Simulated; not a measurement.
Cs₂WO₂F₄:
Space group C2/m (No. 12); a = 11.1608 Å, b = 6.2813 Å, c = 5.1504 Å, α = 90.00°, β = 92.53°, γ = 90.00°

| atom | site | symmetry | x | y | z |
|---|---|---|---|---|---|
| Cs | 4i | m | 0.1779 | 0.5000 | 0.3041 |
| W | 2a | 2/m | 0.0000 | 0.0000 | 0.0000 |
| O | 4i | m | 0.1413 | 0.0000 | 0.1825 |
| F | 8j | 1 | 0.4398 | 0.2804 | 0.2191 |
(The calculation used a cell of 9 atoms; values per cell refer to that cell.)

Relaxed at zero pressure with HSE06 (plane waves, PAW).

Task: The volume is raised by 6 % and shape and atoms relax at that volume. What pressure results, and how do the axes share the change?

Result: -0.7 GPa; a 0.8 %, b 2.0 %, c 3.4 %; the energy rises by 3 meV/atom.

Task: The gap sampled on the k-mesh is 4.24 eV before. And after?

Result: 4.26 eV.

Task: Give the new structure.

Result: 
Space group C2/m (No. 12); a = 11.247 Å, b = 6.405 Å, c = 5.325 Å, α = γ = 90.00°, β = 94.64°

```json
[
 {"atom": "Cs", "site": "4i", "symmetry": "m", "x": "0.1812", "y": "0.5000", "z": "0.2930"},
 {"atom": "W", "site": "2a", "symmetry": "2/m", "x": "0.0000", "y": "0.0000", "z": "0.0000"},
 {"atom": "O", "site": "4i", "symmetry": "m", "x": "0.1423", "y": "0.0000", "z": "0.1816"},
 {"atom": "F", "site": "8j", "symmetry": "1", "x": "0.4425", "y": "0.2847", "z": "0.2109"}
]
```

The phase is kept; no other phase was compared at this pressure.

The workflow started from a Materials Project entry (that database holds measured and hypothetical structures alike); the Crystallography Open Database copy checked does not list it. Whether it is the stable phase at ambient conditions was not checked. The HSE06 relaxation kept the symmetry of its start; whether a distortion lowers the energy is not shown. The run is not spin-polarised. Scalar-relativistic: spin–orbit coupling is off unless named, which matters more the heavier the elements.

Potentials: the later of the program's two PAW sets.
